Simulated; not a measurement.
# AcSb in the zincblende structure

Level of theory: DFT, PBE, scalar-relativistic, no spin polarisation; plane waves to 600 eV with PAW datasets, 8×8×8 k-mesh, Gaussian smearing of 0.05 eV; PAW files: the program's generated set soft_2.

```yaml
crystal:
  lattice:
    - [0.00000, 3.76366, 3.76366]
    - [3.76366, 0.00000, 3.76366]
    - [3.76366, 3.76366, 0.00000]
  atoms:
    - { symbol: Ac, position: [0.00000, 0.00000, 0.00000] }
    - { symbol: Sb, position: [0.25000, 0.25000, 0.25000] }
```

This is a trial structure made by placing the elements on a prototype's sites, so it needn't be the stable form.

The cell has space group F-43m (read at 0.01 Å). In it the stress is 0.00, 0.00, 0.00, 0.00, 0.00, 0.00 GPa and the largest force component 0.000 eV/Å. Each change below starts from this cell, without further relaxation. Stress is in GPa, positive in compression, in the order xx, yy, zz, yz, xz, xy; energies are counted from the cell above.

One atom was moved along a Cartesian axis, and these forces appeared. Which atom, and about how far?
```
atom  Fx (eV/Å)     Fy     Fz
 Ac1     -0.087  0.000  0.000
 Sb2      0.087  0.000  0.000
```

Atom 1 (Ac) is moved by 0.02 Å along x; the energy changes by 0.9 meV per cell. Moving the other atom the opposite way is the same thing.

What happens when atom 2 (Sb) is moved by 0.05 Å along x?

The energy changes by 5.4 meV per cell, and the force on it along the shift is -0.217 eV/Å (−F/u = 4.34 eV/Å²). Stress: 0.00, 0.03, 0.03, -0.54, 0.00, 0.00.
| atom | Fx (eV/Å) | Fy | Fz |
| --- | --- | --- | --- |
| Ac1 | 0.217 | 0.000 | 0.000 |
| Sb2 | -0.217 | 0.000 | 0.000 |
In a harmonic crystal the energy would rise by −½F·u = ½ × 4.34 × 0.05² eV = 5.4 meV, which matches.

A single strain component, atoms carried along, gave the stress 0.01, 0.01, 0.02, 0.00, 0.00, -0.44. Which component, and about how large?

An engineering strain of 2 % in xy; the energy changes by 2.9 meV per cell.

What stress follows from an engineering strain of -2 % in yz, atoms carried along?

0.02, 0.01, 0.01, 0.44, 0.00, 0.00 GPa; the energy changes by 2.9 meV per cell.
```tsv
atom	Fx (eV/Å)	Fy	Fz
Ac1	-0.144	0.000	0.000
Sb2	0.144	0.000	0.000
```
The change of the stress over the strain gives a clamped-atom stiffness of about 22 GPa for this component.
In a harmonic crystal the energy would rise by V(½Cε² − σ₀ε), with σ₀ the stress of the unstrained cell, = 2.9 meV, which matches.

All atoms and the cell are disturbed at random:
```
CELL_PARAMETERS angstrom
-0.05065 3.79510 3.79422
3.69121 -0.03145 3.77502
3.67177 3.75646 -0.01201
ATOMIC_POSITIONS crystal
Ac 0.99811 0.99801 0.02050
Sb 0.25189 0.25199 0.22950
```
Give the energy change, the stress and the forces.

90.1 meV per cell; stress 0.28, 0.25, 0.54, 1.53, 1.75, 0.40 GPa. The gap on the mesh goes from 1.36 eV to 1.33 eV.
```
atom  Fx (eV/Å)      Fy      Fz
 Ac1     -0.571  -0.685  -0.223
 Sb2      0.571   0.685   0.223
```

All atoms and the cell are disturbed at random:
```xyz
2
Lattice="-0.0748 3.7635 3.7982 3.7345 -0.0415 3.7649 3.6963 3.6919 -0.0033" Properties=species:S:1:pos:R:3 pbc="T T T"
Ac    0.0075   -0.0042    0.0538
Sb    1.8315    1.8577    1.8361
```
Give the energy change, the stress and the forces.

56.4 meV per cell; stress 0.38, 0.38, 0.22, 0.03, 0.12, 1.86 GPa.
```tsv
atom	Fx (eV/Å)	Fy	Fz
Ac1	-0.017	-0.041	-0.698
Sb2	0.017	0.041	0.698
```

Semilocal functionals underestimate band gaps, commonly by a third or more. Spin–orbit coupling, which matters for such heavy elements, is left out.

Time and hardware: 7 timed runs behind this (PBE single point; inputs of 2 atoms) needed 21 to 61 s of wall time each (median 24 s), on 2 threads (processor not recorded). The program was a development build.
